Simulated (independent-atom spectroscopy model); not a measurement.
# X-ray reflectivity of In₂O₃ / MgO / CdTe / SiC

Model calculation of the specular X-ray reflectivity by Parratt recursion with Névot-Croce roughness and Henke factors; no beam divergence or background; θ is the grazing angle of incidence, not 2θ. Photon energy 8047.8 eV; layers from the top.

| layer | density (g/cm³) | thickness (nm) | roughness of its top (nm) |
| --- | --- | --- | --- |
| In₂O₃ | 6.17 | 23.3 | 0.4 |
| MgO | 3.27 | 24.3 | 0.26 |
| CdTe | 5.25 | 18.3 | 0.13 |
| SiC | 3.21 | substrate | 0.57 |

(θ (°), log₁₀ R): (0.060, -0.01), (0.070, -0.02), (0.080, -0.02), (0.090, -0.02), (0.100, -0.02), (0.110, -0.02), (0.120, -0.03), (0.130, -0.03), (0.140, -0.03), (0.150, -0.04), (0.160, -0.04), (0.170, -0.04), (0.180, -0.04), (0.190, -0.05), (0.200, -0.05), (0.210, -0.06), (0.220, -0.06), (0.230, -0.07), (0.240, -0.07), (0.250, -0.08), (0.260, -0.09), (0.270, -0.10), (0.280, -0.11), (0.290, -0.12), (0.300, -0.13), (0.310, -0.16), (0.320, -0.20), (0.330, -0.26), (0.340, -0.32), (0.350, -0.39), (0.360, -0.54), (0.370, -0.79), (0.380, -1.08), (0.390, -1.26), (0.400, -1.23), (0.410, -1.09), (0.420, -1.01), (0.430, -1.03), (0.440, -1.16), (0.450, -1.33)

The reflectivity stays below one half from 0.34° on. Away from its ends the grid shows 1 minimum deeper than 0.02 in log₁₀ R, and log₁₀ R is -1.3 at 0.45°.
